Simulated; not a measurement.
zincblende-structured PaS

Computed with an electronic-structure code (plane waves, PAW, 420 eV cutoff): PBEsol, scalar-relativistic, collinear spin, Γ-centred 10×10×10 mesh, 0.05 eV Gaussian smearing. The datasets are the program's generated set soft_2.

```yaml
crystal:
  lattice:
    - [0.00000, 3.03821, 3.03821]
    - [3.03821, 0.00000, 3.03821]
    - [3.03821, 3.03821, 0.00000]
  atoms:
    - { symbol: Pa, position: [0.00000, 0.00000, 0.00000] }
    - { symbol: S, position: [0.25000, 0.25000, 0.25000] }
```

This is a trial structure: such lanthanide and actinide compounds mostly take the rock-salt structure.

Magnetic state: ferromagnetic, site spin moments Pa 0.65 μB.

The cell above was scaled in volume, its shape and atoms being fixed by the lattice's symmetry. Energies are counted from the cell above.

Cell and atoms are those of this level's equilibrium.

| V (Å³/atom) | ΔE (meV/atom) | P from the stress (GPa) |
| --- | --- | --- |
| 26.923 | 11.98 | 3.63 |
| 27.484 | 2.79 | 1.72 |
| 28.045 | 0.00 | 0.00 |
| 28.606 | 2.99 | -1.55 |
| 29.167 | 11.23 | -2.92 |

**Question.** Do the energies and the pressures agree? Compare −ΔE/ΔV between neighbouring points (1 meV/Å³ = 0.1602 GPa) with the mean of their pressures.

**Answer.** 
```json
{"interval (Å³/atom)": "26.92 to 27.48", "−ΔE/ΔV (GPa)": "2.6", "mean P (GPa)": "2.7"}
{"interval (Å³/atom)": "27.48 to 28.04", "−ΔE/ΔV (GPa)": "0.8", "mean P (GPa)": "0.9"}
{"interval (Å³/atom)": "28.04 to 28.61", "−ΔE/ΔV (GPa)": "-0.9", "mean P (GPa)": "-0.8"}
{"interval (Å³/atom)": "28.61 to 29.17", "−ΔE/ΔV (GPa)": "-2.4", "mean P (GPa)": "-2.2"}
```
They differ by 0.12 GPa at most.

**Question.** What do the two routes give for V0, B0 and B0′?

**Answer.** A third-order Birch–Murnaghan fit of the energies: V0 = 28.03 Å³/atom, B0 = 83 GPa, B0′ = 4.0. A polynomial of P in ln V, with B = −dP/d ln V at P = 0: V0 = 28.04 Å³/atom, B0 = 82 GPa, B0′ = 4.5. B0′ isn't converged to its last digit.

The largest spin moment goes from 0.59 to 0.74 μB along the curve.

B0·V0 = 82.8 GPa × 28.03 Å³ = 14.49 eV/atom sets the scale: near the minimum ΔE ≈ ½ B0 V0 x², with x = V/V0 − 1, and a pressure of 0.8 GPa squeezes the volume by about 1 %. At the ends of the curve: x = −3.9 % predicts 11.2 meV/atom and the run gives 12.0; x = +4.1 % predicts 12.0 meV/atom and the run gives 11.2. Compression costs more and expansion less than the parabola says, since the crystal stiffens as it shrinks; B0′ measures that.

The moment grows with the volume: wider spacing narrows the bands, and exchange then polarises them more fully.

Scalar-relativistic only: spin–orbit splittings of the heavy atoms' levels are missing. The run wasn't fully tested for a lower electronic state. Site moments are of spin, integrated over atomic spheres. Only parallel moments were tried, so the real magnetic order may be another. The run is a metal.

Run times: 5 of the runs behind this (inputs of 2 atoms) needed 6.8 to 22 s of wall time each (median 9.1 s), on 4 threads of Arm Neoverse N1. Launch command: `dft run input.yaml --threads 4 --pin off --max-ram 4096MiB --backend cpu --events-out ev --progress --plain --runs-dir out`. The hosts were shared with other jobs. The program was a development build.
